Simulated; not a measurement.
Nb₂O₅:
```cif
data_Nb8O20
_chemical_formula_sum 'Nb8 O20'
_space_group_name_H-M_alt 'C2/c'
_space_group_IT_number 15
_space_group_name_Hall '-C 2yc'
_cell_length_a 12.71644
_cell_length_b 4.83536
_cell_length_c 5.48694
_cell_angle_alpha 90.000
_cell_angle_beta 104.978
_cell_angle_gamma 90.000
loop_
_atom_site_label
_atom_site_type_symbol
_atom_site_symmetry_multiplicity
_atom_site_Wyckoff_symbol
_atom_site_fract_x
_atom_site_fract_y
_atom_site_fract_z
_atom_site_occupancy
Nb1 Nb 8 f 0.36011 0.25987 0.24624 1
O1 O 8 f 0.20619 0.07233 0.12769 1
O2 O 4 e 0.00000 0.09883 0.75000 1
O3 O 8 f 0.39047 0.05314 0.52925 1
```
(The calculation used a cell of 14 atoms; values per cell refer to that cell.)

Relaxed at zero pressure with plane-wave PAW LDA.

Problem. The volume is lowered by 3 % and shape and atoms relax at that volume. What pressure results, and how do the axes share the change?

Solution. 3.3 GPa; a -0.5 %, b -0.9 %, c -1.0 %; the energy rises by 4 meV/atom.

Problem. The gap sampled on the k-mesh is 2.65 eV before. And after?

Solution. 2.74 eV.

Problem. Give the new structure.

Solution. 
Space group C2/c (No. 15); a = 12.650 Å, b = 4.794 Å, c = 5.433 Å, α = γ = 90.00°, β = 106.32°

```tsv
atom	site	symmetry	x	y	z
Nb	8f	1	0.3616	0.2617	0.2534
O	8f	1	0.2069	0.0757	0.1277
O	4e	2	0.0000	0.0876	0.7500
O	8f	1	0.3933	0.0570	0.5430
```

The phase is kept; no other phase was compared at this pressure.

The workflow started from a Materials Project entry (that database holds measured and hypothetical structures alike); the Crystallography Open Database files this formula in space group No. 15, but the cells were not matched. Its standing as an ambient phase is unchecked. Symmetry was held in the LDA relaxation; its stability against distortions is not shown here. The run is not spin-polarised. Spin–orbit coupling is left out wherever it is not named.

Potentials: the later of the program's two PAW sets.
